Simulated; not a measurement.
SnO2:
```
SnO2
1.0
    4.76854     0.00000     0.00000
    0.00000     4.76854     0.00000
    0.00000     0.00000     3.21139
Sn O
2 4
Direct
  0.00000   0.00000   0.00000
  0.50000   0.50000   0.50000
  0.80630   0.80630   0.50000
  0.19370   0.19370   0.50000
  0.30630   0.69370   0.00000
  0.69370   0.30630   0.00000
```

Relaxed with PBEsol. Independent-particle spectrum: no excitons, no local fields, no scissors shift; 0.1 eV broadening; ε₁ of the summed bands alone.

Q: Tabulate the dielectric function from PBEsol in a plane-wave PAW code.

A: 

```
E (eV)  ε₁ xx  ε₂ xx  ε₁ zz  ε₂ zz
------  -----  -----  -----  -----
0.0      4.46   0.00   4.75   0.00
0.4      4.49   0.00   4.77   0.00
0.8      4.56   0.00   4.81   0.00
1.2      4.72   0.01   4.89   0.00
1.6      5.18   0.04   5.03   0.00
2.0      5.18   0.98   5.25   0.02
2.4      4.82   1.19   5.57   0.15
2.8      4.62   1.25   5.95   0.41
3.2      4.52   1.29   6.10   1.23
3.6      4.46   1.33   5.83   1.60
4.0      4.44   1.36   5.66   1.82
4.4      4.50   1.38   5.57   1.99
4.8      4.67   1.42   5.55   2.14
5.2      5.04   1.60   5.62   2.34
5.6      5.64   2.76   5.77   2.66
6.0      4.78   2.96   5.92   3.40
6.4      4.92   4.10   5.17   3.67
6.8      2.85   5.10   5.27   3.64
7.2      2.04   2.83   5.99   3.81
7.6      2.61   2.41   5.54   6.53
8.0      3.05   2.71   5.08   7.58
8.4      3.45   2.45   2.12   8.35
8.8      3.45   3.63  -0.02   5.91
9.2      3.25   4.28   0.32   5.28
9.6      1.19   4.80  -0.49   5.50
10.0     0.87   3.43  -0.36   3.79
10.4     0.88   3.07  -1.06   3.12
10.8     1.11   2.36  -0.40   2.70
11.2     1.37   2.67  -0.10   2.21
11.6     0.94   2.38   0.06   1.88
12.0     1.60   2.23   0.99   1.89
```

Q: From ε at 2.9 eV (xx: 4.58 + 1.25i), find n, k, the normal reflectivity and the absorption coefficient.

A: n = 2.16, k = 0.289, R = 14 %, α = 2kE/ħc = 85000 cm⁻¹.

With all bands, ε∞ without local fields is 4.70 (xx = yy), 4.99 (zz). DFPT, with local fields, gives 4.60 (xx = yy), 4.91 (zz).

Space group P4_2/mnm (rutile). Symmetry was held in the PBEsol relaxation. Spin–orbit coupling is left out wherever it is not named.

Potentials: the earlier of the program's two PAW sets. The files were generated under PBE; for other functionals the program regenerates the frozen cores, and for LDA and PBEsol the local potential too.
